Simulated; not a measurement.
Input:

GaN (zinc blende, F-43m), a = 4.4982 Å, b = 4.4982 Å, c = 4.4982 Å, α = 90.00°, β = 90.00°, γ = 90.00°; the cell used has 2 atoms.

This is the PBEsol-relaxed structure.

**Question.** All from PBEsol in a plane-wave PAW code, unless another level is named. Give the formation energy from the elements (no fitted shifts).

**Answer.** -576 meV/atom.

**Question.** Next, the electron effective mass?

**Answer.** 0.15 mₑ (isotropic).

**Question.** And the valence-band maximum?

**Answer.** at Γ.

The PBEsol relaxation kept the symmetry of its start. The references are the lowest solids computed at this level, not always the standard phases (solids in place of the gases). Scalar-relativistic: spin–orbit coupling is off unless named, which matters more the heavier the elements.

Potentials: the later of the program's two PAW sets.

Edges and masses are those of Kohn–Sham bands, whose gap is no quasiparticle gap.
